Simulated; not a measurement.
MoIr (rock salt, Fm-3m) at seven volumes, plane-wave PAW PBEsol, scaled uniformly. One row is withheld.

```
V (Å³/atom)  P (GPa)
-----------  -------
15.253         28.68
15.756         17.52
16.259          8.04
16.761          0.00
17.264             ?
17.767        -12.61
18.270        -17.49
```

### Question
Fit the shown pressures and predict the withheld one.

### Answer
Third-order Birch–Murnaghan: P = (3/2)B₀(x^(7/2) − x^(5/2))[1 + (3/4)(B′ − 4)(x − 1)] with x = (V₀/V)^(2/3). Least squares on the six rows gives V₀ = 16.762 Å³/atom, B₀ = 246.2 GPa, B′ = 4.47. At V = 17.264, x = 0.9805 and P = -6.80 GPa. The run itself gave -6.82 GPa.

The start of the workflow was typed in or built on a structure type; neither database checked (COD, Materials Project) lists it. COD files the formula under space group No. 51. Whether it is the stable phase at ambient conditions was not checked. The cell was relaxed with PBEsol under the symmetry of its start. At this level the phase is mechanically unstable. No spin polarisation was allowed. Its formation energy is positive at this level, so the cell may be metastable or incomplete. Spin–orbit coupling is left out wherever it is not named.

Potentials: the earlier of the program's two PAW sets. The files were generated under PBE; for other functionals the program regenerates the frozen cores, and for LDA and PBEsol the local potential too.
